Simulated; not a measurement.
**Sb₂Se₃: Sb-123 nuclear quadrupole resonance**

Cell: a COD entry (perhaps calculated rather than measured), its atoms then relaxed with PBE in this cell.

Space group Pnma (No. 62); a = 11.7940, b = 3.9860, c = 11.6480 Å.

```csv
site,Wyckoff,site symmetry,x,y,z
Sb1,4c,.m.,0.5255,0.2500,0.1722
Sb5,4c,.m.,0.6483,0.7500,0.4613
Se9,4c,.m.,0.6280,0.7500,0.0538
Se13,4c,.m.,0.7141,0.2500,0.3053
Se17,4c,.m.,0.4445,0.7500,0.3698
```

One atom of each set is listed.

Method: Kohn–Sham DFT, r2SCAN, plane waves and PAW, scalar-relativistic, 500 eV cutoff, Γ-centred 3×7×3 k-points, Fermi–Dirac smearing 0.02 eV.

Sb-123: I = 7/2, Q = -692.0 mb (year-2017 value). Static lattice, zero field.

**Question.** Predict the zero-field Sb-123 lines of each site.

**Answer.** For I = 7/2 and η = 0 the lines are |C_Q|/14 times 1, 2 and 3; η shifts the lowest up most. At large η the states mix, and weaker lines appear at sums of the main ones; lines under 5 % of the strongest are left out.

```tsv
site	atoms	V_zz (10²¹ V/m²)	C_Q (MHz)	η	line frequencies (MHz)
Sb1	4	-11.97	200	0.47	22.9, 26.6, 41.9, 49.5
Sb5	4	-15.69	262	0.03	18.8, 37.5, 56.2
```

**Question.** And for 121Sb (I = 5/2, Q = -543.0 mb) on Sb5?

**Answer.** C_Q scales with Q to 206 MHz, with lines at 30.9, 61.8 MHz.

At Sb1 V_zz stands upright on the plane through its three neighbours (within 10°).

The largest force is 0.3 eV/Å, so the atoms aren't at the calculated equilibrium and relaxing them would move these values. Without spin–orbit coupling (the program notes it for Sb) the gradients can shift by some per cent, and by up to a factor of two, as the program warns. With these PAW files V_zz is typically within 2 to 3 % of all-electron values, but misses above 10 % occur on Sb.

Time and hardware: the run behind this (20 atoms in its input) took 4 min (wall time) on 2 threads of Intel Xeon at 2.5 GHz (Skylake/Cascade Lake), with a peak memory of 3.2 GiB. Command: `dft run input.yaml --threads 2 --pin off --max-ram 5120MiB --backend cpu --events-out ev --progress --plain --runs-dir out`. The host was shared, so the time is rough. The program was a development build.
